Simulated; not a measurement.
Question: BaTiO₃ in space group Amm2 (No. 38; Ba on 2a, Ti on 2b, O on 4e, O on 2a) is relaxed with r²SCAN in a plane-wave PAW code. What lattice parameters of the conventional cell result?

Answer: a = 3.964 Å, b = 5.716 Å, c = 5.748 Å.

Question: Give the free coordinates with the occupied sites.

Answer: In one choice of origin and axes:

```tsv
atom	site	symmetry	x	y	z
Ba	2a	mm2	0.0000	0.0000	0.9950
Ti	2b	mm2	0.5000	0.5000	0.9795
O	4e	m..	0.5000	0.2431	0.2663
O	2a	mm2	0.0000	0.0000	0.5130
```

Question: Is it a metal or does it have a gap at this level?

Answer: A gap of 2.66 eV, indirect.

This is a known low-temperature phase of the composition, computed here at zero pressure and temperature. The cell was relaxed with r²SCAN under the symmetry of its start. At this level the phase is dynamically unstable (imaginary phonons). No spin polarisation was allowed. Scalar-relativistic: spin–orbit coupling is off unless named, which matters more the heavier the elements.

Potentials: the earlier of the program's two PAW sets.
